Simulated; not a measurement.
**Th2Au: relax at fixed volume, PBEsol (computed with an electronic-structure code, plane waves, PAW)**

```
Th Au
1.0
    -3.71379    3.71379    2.95777
     3.71379   -3.71379    2.95777
     3.71379    3.71379   -2.95777
Th Au
4 2
Direct
  0.15867 0.65867 0.81735
  0.65867 0.84133 0.50000
  0.84133 0.34133 0.18265
  0.34133 0.15867 0.50000
  0.75000 0.75000 0.00000
  0.25000 0.25000 0.00000
```

Run with:

```bash
dft run input.yaml --threads 8 --pin off --max-ram 12288MiB --backend cpu --events-out ev --progress --plain --runs-dir out
```

Input file:

```yaml
crystal:
  lattice:
    - [-3.713785693, 3.713785693, 2.9577668083]
    - [3.713785693, -3.713785693, 2.9577668083]
    - [3.713785693, 3.713785693, -2.9577668083]
  atoms:
    - { symbol: Th, position: [0.1586744577, 0.6586744577, 0.8173489155] }
    - { symbol: Th, position: [0.6586744577, 0.8413255423, 0.5] }
    - { symbol: Th, position: [0.8413255423, 0.3413255423, 0.1826510845] }
    - { symbol: Th, position: [0.3413255423, 0.1586744577, 0.5] }
    - { symbol: Au, position: [0.75, 0.75, 0.0] }
    - { symbol: Au, position: [0.25, 0.25, 0.0] }
basis:
  ecutwfc: 420
  ecutrho_ratio: 4
kpoints:
  mp_grid: { grid: [6, 6, 6] }
hamiltonian:
  xc: pbesol
scf:
  occupations: { method: gaussian, width: 0.05 }
output:
  forces: true
  stress: true
  eigenvalues: true
relax:
  f_tol: 0.01
  max_steps: 40
  cell: { stress_tol: 0.1, fix: [volume] }
```

Output (shortened):

```
Engine: dft, aarch64-unknown-linux-gnu
Crystal: 6 atoms, lattice volume = 163.176 Å³
Basis set: ecut = 420 eV, 3169 PW (Γ), exchange–correlation on 90×90×90 points (8 copies of the dense FFT grid, shifted against one another)
Bands: 52, of which v1, the nominal top of the filled ones, is band 43 counted from 1 (42 counted from 0)
Symmetry: 16 space group operations
Space group: I4/mcm (ITA 140), of the structure as read, at distance tolerance 5.5e-5 Å
k-points: 30 of 216
Initial wavefunctions: pseudopotential atomic-orbital guess
Functional: x = pbesol(κ = 0.804, μ = 0.12345679012345678), c = pbesol(β = 0.046)
SCF iter   1: F=—  HF=-78241.177339 eV  |F-HF|=—  |Δ(HF+E_count)|=         —  Δρ=6.91e-3  dr2=9.08e-2  ethr=1.77e-3  ⟨swp⟩=8.1  Hψ=6746  notcnv=0
[…]
Entropy (-TS):   -0.009889 eV (-1.648 meV/atom)
Fermi energy:    16.732130 eV
--- Forces (eV/Å), atoms counted from 1 ---
  atom   1  Th     0.00891052     0.00891052    -0.00000000
  atom   2  Th    -0.00891052     0.00891052    -0.00000000
  atom   3  Th    -0.00891052    -0.00891052     0.00000000
  atom   4  Th     0.00891052    -0.00891052     0.00000000
  atom   5  Au     0.00000000     0.00000000     0.00000000
  atom   6  Au     0.00000000     0.00000000    -0.00000000
--- Stress (GPa, compression-positive) ---
       -1.490019      -0.000000      -0.000000
       -0.000000      -1.490019       0.000000
       -0.000000       0.000000      -1.631170
  P = ⅓ Tr σ = -1.5371 GPa (-15.371 kbar)
--- Relaxed structure (3 steps of the walk, 3 accepted, 1 SCFs on fresh bases) ---
  F+E_penalty+E_count = -78241.17934540 eV   max|allowed force component| = 8.911e-3 eV/Å   (the final SCF, on the basis selected at the relaxed cell)
  cell:  # Å, volume = 163.1765 Å³
    - [-3.725711377160021, 3.725711377160021, 2.9388619948833297]
    - [3.725711377160021, -3.725711377160021, 2.9388619948833297]
    - [3.725711377160021, 3.725711377160021, -2.9388619948833297]
  atoms:
    - { symbol: Th, position: [0.15780619723857203, 0.6578061972385721, 0.8156123944771442] }
    - { symbol: Th, position: [0.657806197238572, 0.8421938027614277, 0.49999999999999994] }
    - { symbol: Th, position: [0.8421938027614279, 0.34219380276142797, 0.18438760552285582] }
    - { symbol: Th, position: [0.3421938027614279, 0.1578061972385721, 0.4999999999999999] }
    - { symbol: Au, position: [0.7499999999999999, 0.7499999999999999, -3.8925318156406024e-20] }
    - { symbol: Au, position: [0.25, 0.25, -3.892531815640601e-20] }
```

In short: gap on the mesh zero (metallic on this mesh); pressure -1.5 GPa; final cell a = 6.033 Å, b = 6.033 Å, c = 6.033 Å, α = 103.73°, β = 103.73°, γ = 121.70°; this cell is a step in a search for zero pressure at this level, not its equilibrium.

Time: 8.4 s on 8 threads of Arm Neoverse V2, on a shared host, peak memory 0.89 GiB.

Caveats: spin–orbit coupling is left out; the cell typed comes from this study's own search for zero pressure.
